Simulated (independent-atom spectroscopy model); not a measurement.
Model calculation of the refractive index n = 1 − δ + i β from Henke atomic scattering factors, independent atoms; the tables cover 30 eV to 30 keV.

The intended calculation: CuAg₃S₂, density 6.625 g/cm³, photon energy 5414.7 eV.

Q: This was typed. What does the program do?

```yaml
formula: CuAg3S2
density: 6.625   # g/cm3
photon_energy: 5.4147   # eV
```

A: It refuses the input: photon energy outside the tables. The energy was typed in keV where eV is read. The sound input gives δ = 4.156e-05 and β = 5.875e-06.
